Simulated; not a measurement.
Zn4TeP3, settings compared

input.yaml:

```yaml
crystal:
  lattice:
    - [4.035404, 0.0, 0.0]
    - [-2.017702, 3.494763, 0.0]
    - [0.0, -2.329839, 11.366515]
  atoms:
    - { symbol: Te, position: [0.5, 0.0, 0.5] }
    - { symbol: Zn, position: [0.30324, 0.60648, 0.90972] }
    - { symbol: Zn, position: [0.69676, 0.39352, 0.09028] }
    - { symbol: Zn, position: [0.08656, 0.17312, 0.25968] }
    - { symbol: Zn, position: [0.91344, 0.82688, 0.74032] }
    - { symbol: P, position: [0.23407, 0.46814, 0.70221] }
    - { symbol: P, position: [0.76593, 0.53186, 0.29779] }
    - { symbol: P, position: [0.0, 0.0, 0.0] }
  symmetry: { tolerance: 0.0003 }
kpoints:
  mp_grid: { grid: [5, 5, 5], shift: [0, 0, 0] }
magnetization:
  spin_polarized: false
scf:
  occupations: { method: fermi_dirac }
hamiltonian:
  pseudopotentials: { kind: paw }
  xc: r2scan
total_charge: -1
basis:
  ecutwfc: 500
output:
  forces: true
  stress: true
  eigenvalues: true
```

Launch command:

```bash
dft run input.yaml --threads 1 --pin off --max-ram 2560MiB --backend cpu --events-out ev --progress --plain --runs-dir out
```

Origin of the cell: a known structure type with other elements, at an estimated volume, so it need not be a known compound.

The smearing width isn't typed, so it takes its default of 0.1 eV.

Output of this run (shortened):

```
SCF iter   1: F=—  HF=-22567.300908 eV  Δρ=4.79e-2  dr2=6.90e0  dr2_τ=3.47e-2  defer=4
SCF iter   2: F=—  HF=-22567.031588 eV  Δρ=4.48e-2  dr2=2.12e0  dr2_τ=1.24e-2  defer=18
SCF iter   3: F=—  HF=-22566.313535 eV  Δρ=6.49e-3  dr2=4.95e-1  dr2_τ=2.10e-3  defer=14
SCF iter   4: F=—  HF=-22566.293040 eV  Δρ=4.50e-3  dr2=1.33e-1  dr2_τ=1.77e-4  defer=14
SCF iter   5: F=—  HF=-22566.287173 eV  Δρ=3.12e-3  dr2=1.82e-2  dr2_τ=8.52e-5  defer=14
SCF iter   6: F=—  HF=-22566.281769 eV  Δρ=1.18e-3  dr2=5.80e-3  dr2_τ=1.18e-5  defer=12
SCF iter   7: F=—  HF=-22566.281394 eV  Δρ=4.76e-4  dr2=8.90e-4  dr2_τ=4.22e-6  defer=12
SCF iter   8: F=—  HF=-22566.281263 eV  Δρ=9.30e-5  dr2=1.50e-5  dr2_τ=2.83e-7  defer=12
SCF iter   9: F=—  HF=-22566.281255 eV  Δρ=3.64e-5  dr2=6.05e-6  dr2_τ=6.33e-8  defer=12
SCF iter  10: F=—  HF=-22566.281255 eV  Δρ=7.59e-6  dr2=1.19e-7  dr2_τ=2.38e-9  defer=12
SCF iter  11: F=-22566.281255 eV  HF=-22566.281255 eV  Δρ=2.50e-6  dr2=1.24e-8  dr2_τ=2.75e-10
SCF 1 converged in 11 iterations: F = -22566.281255 eV  dr2 = 1.24e-8
SCF converged after 11 iterations
Free energy (F): -22566.281255 eV
Harris-Foulkes:  -22566.281255 eV  (|F-HF|=7.23e-9)
Internal energy: -22566.140368 eV  (E = F + TS)
E sigma→0 (E₀):  -22566.210811 eV
Entropy (-TS):   -0.140887 eV (-17.611 meV/atom)
Fermi energy:    8.377994 eV
--- Per-component energies (eV) ---
  E_band       = -185.999701
  E_kinetic    = 921.800228
  E_local      = -8860.702534  (includes V_loc(G=0)·N_el)
  E_nonlocal   = 2257.175459
  E_hartree    = 4022.396961
  E_xc         = -794.829467
  E_vxc        = -533.947458  (∫ρ·V_xc dr)
  E_paw        = -13806.640551  (= ΣΔE_a)
  E_vpaw       = -2043.469920  (= ΣTr[D̂ρ^β])
  E_aug_tail   = -0.000249  (compensation charges beyond the density's cutoff)
  E_vtau       = 28.353496  (kinetic-family band-sum trace: ∫τ·v_τ [+ j·A + Jᵃ·Aᵃ] dr)
  E_ewald      = -6304.622068
  E_core_change = -0.718146  (= ΣΔE_core)
  E_smearing   = -0.140887  (= −TS)
  E_deformation_potential = -13.291755  (in the stress; not in F)
  Σ components = -22566.281255   (vs F -22566.281255, Δ=0.00e0)
--- Forces (eV/Å), atoms counted from 1 ---
[… 3 lines left out …]
  atom   4  Zn     0.000000     0.000000     0.052165
  atom   5  Zn     0.000000    -0.000000    -0.052165
  atom   6  P      0.000000     0.000000     0.505702
  atom   7  P      0.000000    -0.000000    -0.505702
  atom   8  P      0.000000     0.000000     0.000000
  max |Σ_I F_I| component: 1.39e-17 eV/Å
--- Stress (GPa, compression-positive) ---
       -3.615426       0.000000      -0.000000
        0.000000      -3.615426       0.000001
       -0.000000       0.000001       4.775528
  P = ⅓ Tr σ = -0.8184 GPa (-8.184 kbar)
```

The same input was run again with these changes:

1. `kpoints.mp_grid.shift` [0, 0, 0] → [0.5, 0.5, 0.5]; `scf.occupations.width` default → 0.005
2. `scf.mixing.algorithm` default → anderson; `scf.mixing.beta` default → 0.7
3. `basis.ecutwfc` 500 → "25.7 Ry"
4. `basis.ecutwfc` 500 → "520 ev"; `scf.max_iter` default → 60

| run | end | SCF iterations | P (GPa) | max force component (eV/Å) | moment (μB) | ΔE(σ→0) (meV/atom) |
| --- | --- | --- | --- | --- | --- | --- |
| base | converged | 11 | – | 0.506 | – | 0 |
| 1 | converged | 12 | – | 0.506 | – | -4.11 |
| 2 | converged | 11 | – | 0.506 | – | 0.00 |
| 3 | converged | 11 | – | 0.499 | – | 9.24 |
| 4 | input refused | 0 | – | – | – | – |

Energies are compared only where functional, datasets, charge and starting cell are the same.

Not properties of the system: run 3 (too coarse or loose: `basis.ecutwfc` = "25.7 Ry").

Caveats of the base run: charged cell with a uniform background, whose pressure depends on convention; no spin-orbit coupling, though heavy elements are present; the k mesh is coarse if the cell is a metal.

Run 1: the k mesh keeps only part of the crystal's symmetry.
Run 3: the cutoff lies below the datasets' advice.

Time of the base run: 30 s on 1 thread of Arm Neoverse V1, with other jobs on the host, peak memory 0.82 GiB, from the program's own first density.
